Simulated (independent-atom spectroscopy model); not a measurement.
Calculated thin-foil intensities (RBEB ionisation, xraylib yields and rates) for an ideal detector. Only a fixed set of main lines is modelled (Kα, Kβ; from Sc Lℓ, Lη, Lα, Lβ1-4,6,15, Lγ1-3; from Gd Mα and Mβ, which are rough), and Siegbahn partners within 80 eV are merged at their weighted mean. Lines under 0.5 % are left out. Conditions: 120 keV beam, spectrum up to 20 keV.

Q: Every element of the compound shows at least one peak. Which elements are present, and in what ratio?

| energy (keV) | relative intensity |
| --- | --- |
| 0.525 | 100.0 |
| 1.582 | 2.6 |
| 1.649 | 0.98 |
| 1.686 | 1.3 |
| 1.806 | 66.1 |
| 1.872 | 28.4 |
| 1.909 | 51.2 |
| 1.922 | 32.6 |
| 1.943 | 3.9 |
| 1.977 | 15.6 |
| 1.996 | 13.9 |
| 2.068 | 2.1 |
| 7.822 | 1.4 |
| 8.904 | 28.7 |
| 10.176 | 1.7 |
| 10.354 | 11.5 |
| 10.511 | 2.0 |
| 10.596 | 5.2 |
| 12.096 | 2.2 |
| 12.466 | 0.95 |
| 14.142 | 33.4 |
| 14.933 | 15.6 |
| 15.832 | 5.3 |
| 16.085 | 0.68 |
| 16.734 | 2.5 |

In this model the signal per atom, relative to the largest, is 0.326 for the peak at 0.525, 0.646 for the peak at 1.806, 0.638 for the peak at 1.922, 1.00 for the peak at 1.909.

A: Sr₂YOsO₆. Assignments: 0.525 O Kα1,2, 1.582 Sr Lℓ, 1.649 Sr Lη, 1.686 Y Lℓ, 1.806 Sr Lα1,2, 1.872 Sr Lβ1, 1.909 Os Mα1,2, 1.922 Y Lα1,2, 1.943 Sr Lβ3,4, 1.977 Os Mβ, 1.996 Y Lβ1, 2.068 Y Lβ3,4, 7.822 Os Lℓ, 8.904 Os Lα1,2, 10.176 Os Lβ4, 10.354 Os Lβ1, 10.511 Os Lβ3, 10.596 Os Lβ2,15, 12.096 Os Lγ1, 12.466 Os Lγ2,3, 14.142 Sr Kα1,2, 14.933 Y Kα1,2, 15.832 Sr Kβ1,3, 16.085 Sr Kβ2, 16.734 Y Kβ1,3. Intensity over signal per atom gives O 100.0/0.326 ≈ 310, Sr 66.1/0.646 ≈ 100, Y 32.6/0.638 ≈ 51, Os 51.2/1.00 ≈ 51, in the ratio 6 : 2 : 1 : 1.
